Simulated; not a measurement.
# Order or clustering in the alloy of ZnO and CdO, share of CdO 0.750

Calculated with an electronic-structure code (density functional theory, PAW, plane waves); no spin–orbit coupling unless a column names it. Wurtzite supercells of 96 atoms, Cd36Zn12O48, each with another arrangement on the 48 mixed sites. Cell lengths and atoms (angles held) were relaxed with PBEsol at the single k point (¼, ¼, ¼) without its symmetry partners. A random alloy has 0.375 of its neighbour pairs on the mixed sites unlike.

```tsv
cell	made as	unlike share, first neighbours	second neighbours
A	random	0.389	0.361
B	unlike neighbours preferred	0.458	0.292
C	clustered	0.271	0.361
D	quasirandom	0.375	0.347
E	random	0.382	0.431
```

**Question.** Which arrangement is likely lowest, and does the alloy prefer like or unlike neighbours?

**Answer.** PBEsol: B.

```json
{"cell": "A", "PBEsol (meV per atom above the lowest)": "4.5", "volume per atom (Å³)": "14.87"}
{"cell": "B", "PBEsol (meV per atom above the lowest)": "0.0", "volume per atom (Å³)": "14.87"}
{"cell": "C", "PBEsol (meV per atom above the lowest)": "12.3", "volume per atom (Å³)": "14.90"}
{"cell": "D", "PBEsol (meV per atom above the lowest)": "3.9", "volume per atom (Å³)": "14.86"}
{"cell": "E", "PBEsol (meV per atom above the lowest)": "2.0", "volume per atom (Å³)": "14.85"}
```

By PBEsol the spread is 1.18 eV for the cell, 99 meV per atom of the rarer kind; kT is 26 meV at 300 K and 86 meV at 1000 K. The PBEsol energy falls as the share of unlike first neighbours grows (correlation -0.96), so within this cell unlike neighbours are preferred.

One sample of each arrangement in one small cell. Such cells bear on short-range order within one coherent crystal, not on whether the alloy separates into two; ordered cells could also gain by a change of shape or angles that was held.

Time and hardware: 5 timed runs behind this (inputs of 96 atoms) needed 12 to 17 s of wall time each (median 15 s), on one NVIDIA H100 GPU, with 4 threads of AMD EPYC 7R13. Launch command: `dft run in.yaml --threads 4 --pin off --max-ram 42750MiB --runs-dir r --events-out ev --progress --plain --backend cuda --devices 0, --max-vram 37GiB`. The hosts were shared with other jobs. The program was a development build.
